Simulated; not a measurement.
PbS:
```cif
data_PbS
_chemical_formula_sum 'Pb1 S1'
_space_group_name_H-M_alt 'P 1'
_space_group_IT_number 1
_cell_length_a 4.17340
_cell_length_b 4.17340
_cell_length_c 4.17340
_cell_angle_alpha 60.014
_cell_angle_beta 60.014
_cell_angle_gamma 60.014
loop_
_space_group_symop_operation_xyz
  'x, y, z'
loop_
_atom_site_label
_atom_site_type_symbol
_atom_site_fract_x
_atom_site_fract_y
_atom_site_fract_z
_atom_site_occupancy
Pb1 Pb 0.50000 0.50000 0.50000 1
S1 S 0.00000 0.00000 0.00000 1
```

Relaxed with PBEsol. 

Q: HSE06 on this cell (PAW) gives a gap of 0.73 eV. What does PBEsol give?

A: 0.20 eV.

Cost on shared cores: the PBEsol run (SCF on a 8×8×8 mesh, then bands and DOS) roughly 24 core-seconds, the HSE06 run (SCF on 6×6×6, then a few points) around 4 core-minutes (rough); the tasks are unlike.

Space group Fm-3m (rock salt). Symmetry was held in the PBEsol relaxation. Spin–orbit coupling is left out wherever it is not named.

Potentials: the earlier of the program's two PAW sets. The files were generated under PBE; for other functionals the program regenerates the frozen cores, and for LDA and PBEsol the local potential too.

The program is a plane-wave DFT code.
